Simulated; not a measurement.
# NbRu3: stiffness from a series of strains

```xyz
4
Lattice="3.8800 0.0000 0.0000 0.0000 3.8800 0.0000 0.0000 0.0000 3.8800" Properties=species:S:1:pos:R:3 pbc="T T T"
Nb    0.0000    0.0000    0.0000
Ru    0.0000    1.9400    1.9400
Ru    1.9400    0.0000    1.9400
Ru    1.9400    1.9400    0.0000
```

Atom numbers follow the list: Nb1, Ru2, Ru3, Ru4.

The cell comes from COD entry 2310239, which wasn't checked; take it as a given geometry.

Spin polarisation is left out, and whether a magnetic state lies lower isn't shown here.

Theory: DFT, LDA, all-electron LAPW, scalar-relativistic.

Sampling and basis: a Γ-centred 9×9×9 k mesh, Fermi–Dirac smearing of 0.05 eV, basis error target 1 meV/atom, no spin polarisation.

The strain is applied along the Cartesian axes of the cell as listed (γ is the engineering shear, twice εxy = εyz = εzx). Fractional coordinates are held (clamped ions).

σ is the change of stress from the unstrained cell, whose pressure is -11.39 GPa (positive in compression); in σ tension is positive, so slopes are stress–strain coefficients at that pressure. In a metal the k mesh adds noise.

Only quantities that a quadratic follows smoothly over the whole series are listed; rougher ones are left out.

```
      γ  σxy (GPa)
-0.0200      -3.19
 0.0000       0.00
 0.0100       1.58
 0.0200       3.23
```

Question: Fit the series and read off the stiffness at zero strain.

Answer: Least-squares fits y = p0 + p1 x + p2 x² to the rows give σxy (GPa): p1 = 160, p2 = 77. So C44 (clamped ions) = 160 GPa.

Question: One run, at γ = -0.0100, is withheld. Predict its row.

Answer: The fits give -1.61; the run gave -1.56.

Run times: 5 timed runs behind this (inputs of 4 atoms) took 84 s to 2.5 min of wall time each (median 2.5 min), on one thread of Arm Neoverse V1 or Arm Neoverse V2. Launch command: `dft run input.yaml --threads 1 --pin off --max-ram 4096MiB --backend cpu --events-out ev --progress --plain --runs-dir out`. The hosts were shared, so the times are rough. The program was a development build.
